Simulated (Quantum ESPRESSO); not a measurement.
Quadrupole interaction in Li$_{3}$ClO (changed cell)

```yaml
crystal:
  lattice:
    - [3.86926, 0.00000, 0.00000]
    - [0.00000, 3.86926, 0.00000]
    - [0.00000, 0.00000, 3.98651]
  atoms:
    - { symbol: Li, position: [0.00000, 0.50000, 0.50000] }
    - { symbol: Li, position: [0.50000, 0.00000, 0.50000] }
    - { symbol: Li, position: [0.50000, 0.50000, 0.00000] }
    - { symbol: Cl, position: [0.00000, 0.00000, 0.00000] }
    - { symbol: O, position: [0.50000, 0.50000, 0.50000] }
```
The cell was made here from a computed Materials Project entry: strained by +2 % along the cube axis and by -1 % across it, atoms relaxed (PBE without dispersion, pw.x of a modified build of Quantum ESPRESSO, symmetry kept). The parent is Li3ClO in Pm-3m; whether this form has been observed was not checked. Stability against distortions was not tested.

Convention: |Vzz| is the largest principal value, η_Q = (Vxx − Vyy)/Vzz, |C_Q| = |eQVzz/h|. Cores are frozen. Against all-electron runs on small test molecules, this scheme's |Vzz| missed by +6 % on Li, −2 to +6 % on O.

Quadrupole moments taken as inputs (sizes, barn, from the tables of PySCF and pymatgen): ⁷Li 0.0401, ³⁵Cl 0.0817, ¹⁷O 0.0256.

Task: What do the calculations give at each independent site (field gradients by a PBE PAW density (pw.x of Quantum ESPRESSO, JTH datasets) with the all-electron reconstruction of Petrilli and co-workers, 25 Ha, k-mesh 6×6×6 through Γ)?

Result: 
```tsv
site	site symmetry	Vzz (a.u.)	η_Q	∣C_Q∣ (MHz)
Li1 (atoms 1, 2)	mmm	-0.071	0.02	0.67 (⁷Li)
Li2 (atom 3)	4/mmm	-0.063	0.00	0.59 (⁷Li)
Cl (atom 4)	4/mmm	under 0.02	–	under 0.38 (³⁵Cl)
O (atom 5)	4/mmm	0.051	0.00	0.30 (¹⁷O)
```
